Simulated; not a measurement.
In2O3:
Space group P-3m1 (No. 164); a = b = 3.3967 Å, c = 5.9648 Å, α = β = 90.00°, γ = 120.00°

```
atom  site  symmetry       x       y       z
----  ----  --------  ------  ------  ------
In      2d       3m.  0.3333  0.6667  0.2379
O       2d       3m.  0.6667  0.3333  0.3477
O       1a      -3m.  0.0000  0.0000  0.0000
```

Relaxed at zero pressure with the unnamed program at the LDA level (PAW).

### Question
The volume is raised by 6 % and shape and atoms relax at that volume. What pressure results, and how do the axes share the change?

### Answer
-6.3 GPa; a 0.0 %, b 0.0 %, c 6.0 %; the energy rises by 16 meV/atom.

### Question
The gap sampled on the k-mesh is 0.84 eV before. And after?

### Answer
0.64 eV.

### Question
Give the new structure.

### Answer

Space group P-3m1 (No. 164); a = b = 3.3967 Å, c = 6.3226 Å, α = β = 90.00°, γ = 120.00°

```csv
atom,site,symmetry,x,y,z
In,2d,3m.,0.3333,0.6667,0.2308
O,2d,3m.,0.6667,0.3333,0.3403
O,1a,-3m.,0.0000,0.0000,0.0000
```

The phase is kept; no other phase was compared at this pressure.

The start of the workflow was typed in or built on a structure type; neither database checked (COD, Materials Project) lists it. It is not the phase usual at ambient conditions (space group No. 206). The LDA relaxation began without an inversion centre (space group No. 156) and gained one; whether a distortion lowers the energy is not shown. The volume moved by -27 % from the start of the relaxation. The start was a layered structure type, but the relaxation closed the gap between the layers, and In–O bonds now join them. Scalar-relativistic: spin–orbit coupling is off unless named, which matters more the heavier the elements.

Potentials: the earlier of the program's two PAW sets. The files were generated under PBE; for other functionals the program regenerates the frozen cores, and for LDA and PBEsol the local potential too.
